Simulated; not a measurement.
A starting guess for ZnCu2SnS4:

```
CELL_PARAMETERS angstrom
     -2.71710     2.71710     5.42480
      2.71710    -2.71710     5.42480
      2.71710     2.71710    -5.42480
ATOMIC_POSITIONS crystal
  Cu 0.00000 0.00000 0.00000
  Cu 0.75000 0.25000 0.50000
  Zn 0.25000 0.75000 0.50000
  Sn 0.50000 0.50000 0.00000
  S  0.37161 0.88441 0.99960
  S  0.11559 0.11519 0.48720
  S  0.88481 0.37201 0.00040
  S  0.62799 0.62839 0.51280
```

Problem. What pressure and largest force component does PBEsol in a plane-wave PAW code find here?

Solution. -1.7 GPa and 0.60 eV/Å.

Problem. Cell and atoms are relaxed under the start's symmetry. What changes?

Solution. The volume shrinks by 3.1 % and the energy changes by -15 meV/atom; space group I-4. Structure at the end of this first relaxation, on a 6×6×6 k-mesh:
```
CELL_PARAMETERS angstrom
     -2.68763     2.68763     5.37353
      2.68763    -2.68763     5.37353
      2.68763     2.68763    -5.37353
ATOMIC_POSITIONS crystal
  Cu 0.00000 0.00000 0.00000
  Cu 0.75000 0.25000 0.50000
  Zn 0.25000 0.75000 0.50000
  Sn 0.50000 0.50000 0.00000
  S  0.37038 0.89838 0.00881
  S  0.10162 0.11043 0.47200
  S  0.88957 0.36156 0.99119
  S  0.63844 0.62962 0.52800
```

The PBEsol relaxation kept the symmetry of its start. No spin polarisation was allowed. Scalar-relativistic: spin–orbit coupling is off unless named, which matters more the heavier the elements.

Potentials: the later of the program's two PAW sets.
